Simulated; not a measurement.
Input:

Input:
```yaml
crystal:
  lattice:
    - [5.0295354432, 0.0, 0.0]
    - [0.0, 3.7285395255, 0.0]
    - [0.0, 0.0, 7.0699828479]
  atoms:
    - { symbol: Si, position: [0.2865904944, 0.25, 0.6146675925] }
    - { symbol: Si, position: [0.7134095056, 0.75, 0.3853324075] }
    - { symbol: Si, position: [0.2134095056, 0.75, 0.1146675925] }
    - { symbol: Si, position: [0.7865904944, 0.25, 0.8853324075] }
    - { symbol: Ni, position: [0.4594550644, 0.25, 0.296398899] }
    - { symbol: Ni, position: [0.5405449356, 0.75, 0.703601101] }
    - { symbol: Ni, position: [0.0405449356, 0.75, 0.796398899] }
    - { symbol: Ni, position: [0.9594550644, 0.25, 0.203601101] }
    - { symbol: Ni, position: [0.3309362167, 0.25, 0.939680776] }
    - { symbol: Ni, position: [0.6690637833, 0.75, 0.060319224] }
    - { symbol: Ni, position: [0.1690637833, 0.75, 0.439680776] }
    - { symbol: Ni, position: [0.8309362167, 0.25, 0.560319224] }
kpoints:
  mp_grid: { grid: [8, 11, 6] }
  band_path:
    path:
      - [[0.0, 0.0, 0.0], [0.5, 0.0, 0.0], [0.5, 0.5, 0.0], [0.0, 0.5, 0.0], [0.0, 0.0, 0.0], [0.0, 0.0, 0.5], [0.5, 0.0, 0.5], [0.5, 0.5, 0.5], [0.0, 0.5, 0.5], [0.0, 0.0, 0.5]]  # Γ-X-S-Y-Γ-Z-U-R-T-Z
      - [[0.5, 0.0, 0.0], [0.5, 0.0, 0.5]]  # X-U
      - [[0.0, 0.5, 0.0], [0.0, 0.5, 0.5]]  # Y-T
      - [[0.5, 0.5, 0.0], [0.5, 0.5, 0.5]]  # S-R
    npoints: 9
basis: { xc_grid: 2 }
hamiltonian:
  xc: pbe
  pseudopotentials: { paw: { folder: ./paw }, kind: paw }
scf:
  n_extra_bands: 24
  convergence: { dr2_threshold: 0.0000000001 }
  occupations: { method: gaussian, width: 0.05 }
checkpoint: { write: metal.run }
output:
  forces: true
  stress: true
  eigenvalues: true
  cutoff_correction: 700 eV
  dos:
    e_range: [-15.0, 12.0]
    de: 0.05
    nscf_kmesh: { grid: [13, 17, 9] }
    projected: { site_lists: { cell: [Ni, Si] } }
```

Output (shortened):

```
Pseudopotential: Si, paw, valence charge 4
Pseudopotential: Ni, paw, valence charge 18
Functional definition: PBE
Crystal: 12 atoms, lattice volume = 132.582 Å³
Basis set: ecut = 420 eV, 2615 PW (Γ), exchange–correlation on 72×50×96 points (8 copies of the dense FFT grid, shifted against one another)
Bands: 104, of which v1, the nominal top of the filled ones, is band 80 counted from 1 (79 counted from 0)
Symmetry: 8 space group operations
Space group: Pnma (ITA 62), of the structure as read, at distance tolerance 5.1e-5 Å
k-points: 120 of 528
SCF iter   1: F=—  HF=-49269.514642 eV  |F-HF|=—  |Δ(HF+E_count)|=         —  Δρ=8.48e-2  dr2=8.63e0  ethr=3.10e-3  ⟨swp⟩=6.0  Hψ=47654  notcnv=0  defer=141
preconditioner: auto → Kerker (q_TF=auto, 2.815 Å⁻¹)
SCF iter   2: F=—  HF=-49268.232333 eV  |F-HF|=—  |Δ(HF+E_count)|=    1.28e0  Δρ=3.33e-2  dr2=2.02e0  ethr=3.10e-3  ⟨swp⟩=2.0  Hψ=15196  notcnv=0  defer=2069
SCF iter   3: F=—  HF=-49267.715800 eV  |F-HF|=—  |Δ(HF+E_count)|=   5.17e-1  Δρ=1.60e-2  dr2=4.37e-1  ethr=1.26e-3  ⟨swp⟩=2.1  Hψ=16811  notcnv=0  defer=2069
SCF iter   4: F=—  HF=-49267.614762 eV  |F-HF|=—  |Δ(HF+E_count)|=   1.01e-1  Δρ=3.69e-3  dr2=1.02e-2  ethr=2.73e-4  ⟨swp⟩=2.7  Hψ=16840  notcnv=0  defer=2078
SCF iter   5: F=—  HF=-49267.613774 eV  |F-HF|=—  |Δ(HF+E_count)|=   9.88e-4  Δρ=9.84e-4  dr2=1.16e-3  ethr=6.40e-6  ⟨swp⟩=2.0  Hψ=22986  notcnv=0  defer=2071
SCF iter   6: F=—  HF=-49267.613945 eV  |F-HF|=—  |Δ(HF+E_count)|=   1.71e-4  Δρ=3.25e-4  dr2=9.89e-5  ethr=7.25e-7  ⟨swp⟩=2.0  Hψ=16152  notcnv=0  defer=2071
SCF iter   7: F=—  HF=-49267.613955 eV  |F-HF|=—  |Δ(HF+E_count)|=   9.30e-6  Δρ=1.38e-4  dr2=1.85e-5  ethr=6.18e-8  ⟨swp⟩=2.0  Hψ=16734  notcnv=0  defer=2071
SCF iter   8: F=—  HF=-49267.613952 eV  |F-HF|=—  |Δ(HF+E_count)|=   3.07e-6  Δρ=2.02e-5  dr2=6.58e-7  ethr=1.15e-8  ⟨swp⟩=2.1  Hψ=15907  notcnv=0  defer=2071
SCF iter  13: F=-49267.613962 eV  HF=-49267.613962 eV  |F-HF|=1.46e-11  |Δ(HF+E_count)|=  7.28e-12  Δρ=1.17e-7  dr2=1.57e-11  ethr=1.00e-12  ⟨swp⟩=10.3  Hψ=61412  notcnv=0
SCF 1 converged in 13 iterations: F = -49267.613962 eV  dr2 = 1.57e-11
NSCF: frozen V_eff on 112 k-points
NSCF: frozen V_eff on 315 k-points
SCF converged after 13 iterations
Free energy (F): -49267.613962 eV
Harris-Foulkes:  -49267.613962 eV  (|F-HF|=1.46e-11)
Internal energy: -49267.606333 eV  (E = F + TS)
E sigma→0 (E₀):  -49267.610148 eV
Entropy (-TS):   -0.007629 eV (-0.636 meV/atom)
Estimated correction to a cutoff of 700 eV: -0.035358 eV
Fermi energy:    16.821785 eV
--- Per-component energies (eV) ---
  E_band       = -2354.900424
  E_kinetic    = 2914.266130
  E_local      = -26248.636691  (includes V_loc(G=0)·N_el)
  E_nonlocal   = -860.030382
  E_hartree    = 14010.841020
  E_xc         = -1140.884925
  E_vxc        = -1372.709002  (∫ρ·V_xc dr)
  E_paw        = -15305.749669  (= ΣΔE_a)
  E_vpaw       = -4809.479950  (= ΣTr[D̂ρ^β])
  E_aug_tail   = 0.007349  (compensation charges beyond the density's cutoff)
  E_ewald      = -22637.419166
  E_smearing   = -0.007629  (= −TS)
  E_closure    =  0.000000  (closes the sum)
  Σ components = -49267.613962   (vs F -49267.613962, Δ=0.00e0)
  [band-id]    e_kinetic+e_local+e_nonlocal+2·e_hartree+e_vxc+e_vpaw+e_augmentation_tail = -2354.900504   (vs E_band -2354.900424, Δ=-8.04e-5)
--- Forces (eV/Å), atoms counted from 1 ---
  atom   1  Si     0.00044000     0.00000000    -0.00000193
  atom   2  Si    -0.00044000     0.00000000     0.00000193
  atom   3  Si    -0.00044000     0.00000000    -0.00000193
  atom   4  Si     0.00044000     0.00000000     0.00000193
  atom   5  Ni    -0.00007256     0.00000000    -0.00023444
  atom   6  Ni     0.00007256     0.00000000     0.00023444
  atom   7  Ni     0.00007256     0.00000000    -0.00023444
  atom   8  Ni    -0.00007256     0.00000000     0.00023444
  atom   9  Ni    -0.00052497     0.00000000     0.00005175
  atom  10  Ni     0.00052497     0.00000000    -0.00005175
  atom  11  Ni     0.00052497     0.00000000     0.00005175
  atom  12  Ni    -0.00052497     0.00000000    -0.00005175
  max |Σ_I F_I| component: 0.00e0 eV/Å
--- Stress (GPa, compression-positive) ---
       -0.005291       0.000000       0.000000
        0.000000      -0.003969       0.000000
        0.000000       0.000000       0.005811
  P = ⅓ Tr σ = -0.0011 GPa (-0.011 kbar)
--- Band table (eV; the first three rows and the last of 120) ---
  k-point 0: bands = ["-86.7296", "-86.7292", "-86.7246", "-86.7246", "-86.5737", "-86.5734", "-86.5674", "-86.5673", "-47.2050", "-47.2027", "-47.2006", "-47.1967", "-47.1636", "-47.1541", "-47.1371", "-47.1296", "-47.1071", "-47.1039", "-47.0796", …
  k-point 1: bands = ["-86.7296", "-86.7292", "-86.7246", "-86.7246", "-86.5737", "-86.5734", "-86.5674", "-86.5673", "-47.2050", "-47.2031", "-47.2000", "-47.1968", "-47.1631", "-47.1550", "-47.1363", "-47.1299", "-47.1069", "-47.1041", "-47.0795", …
  k-point 2: bands = ["-86.7295", "-86.7293", "-86.7246", "-86.7246", "-86.5736", "-86.5735", "-86.5674", "-86.5673", "-47.2048", "-47.2038", "-47.1990", "-47.1973", "-47.1617", "-47.1571", "-47.1346", "-47.1310", "-47.1063", "-47.1048", "-47.0791", …
  k-point 119: bands = ["-86.7272", "-86.7272", "-86.7265", "-86.7265", "-86.5705", "-86.5705", "-86.5705", "-86.5705", "-47.2023", "-47.2023", "-47.2012", "-47.2012", "-47.1505", "-47.1505", "-47.1482", "-47.1482", "-47.0975", "-47.0975", "-47.0964", …
```

Cost: roughly 8 core-minutes on shared cores.

The PBE relaxation kept the symmetry of its start. No spin polarisation was allowed.

Potentials: the earlier of the program's two PAW sets.

The program is a plane-wave DFT code.
